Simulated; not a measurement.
Q: Cu3Pt (Cu3Au type, space group No. 221) is relaxed with PBEsol (plane waves, PAW). What lattice parameters of the conventional cell result?

A: a = 3.667 Å.

Space group Pm-3m (Cu3Au type). The first step of the workflow began from a Materials Project structure, measured or hypothetical; the Crystallography Open Database files this formula in space group No. 221, but the cells were not matched. Its standing as an ambient phase is unchecked. The PBEsol relaxation kept the symmetry of its start; of distortions, only those at the zone centre were tested. No spin polarisation was allowed. Spin–orbit coupling is left out wherever it is not named.

Potentials: the later of the program's two PAW sets.
